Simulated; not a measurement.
The relaxed structure here is a generated cell of InSb: the first start was made by placing the elements on the sites of a structure type, and the end was not matched to a known phase here, so it may be hypothetical. Known forms of InSb include space group No. 216.

One stationary structure of InSb. Level of theory: PBE (plane waves to 420 eV, PAW, scalar-relativistic).

```
CELL_PARAMETERS angstrom
      4.68563     0.00000     0.00000
     -2.34282     4.05788     0.00000
      0.00000     0.00000    15.36222
ATOMIC_POSITIONS crystal
  In 0.00000 0.00000 0.99985
  In 0.00000 0.00000 0.49985
  In 0.66667 0.33333 0.75026
  In 0.33333 0.66667 0.25026
  Sb 0.00000 0.00000 0.81309
  Sb 0.00000 0.00000 0.31309
  Sb 0.66667 0.33333 0.56243
  Sb 0.33333 0.66667 0.06243
```

Task: Determine the symmetry and give the standard cell with its independent sites.

Result: Space group P6₃mc (No. 186); a = 4.686 Å, b = 4.686 Å, c = 15.362 Å, α = 90.00°, β = 90.00°, γ = 120.00°

| atom | site | symmetry | x | y | z |
|---|---|---|---|---|---|
| In | 2a | 3m. | 0.0000 | 0.0000 | 0.4999 |
| In | 2b | 3m. | 0.3333 | 0.6667 | 0.2503 |
| Sb | 2a | 3m. | 0.0000 | 0.0000 | 0.3131 |
| Sb | 2b | 3m. | 0.3333 | 0.6667 | 0.0624 |

This is the AFLOW prototype AB_hP8_186_ab_ab (B5, as in SiC).

Task: Give the shortest distances between elements (the closest pairs, up to four, under 3.6 Å).

Result: In–Sb 2.87 Å.

* **Volume per atom**: 36.51 Å³
* **Density**: 5.38 g/cm³

No spin polarisation in the result.

The run could not lose the symmetry of its start, so the end can be a saddle point.
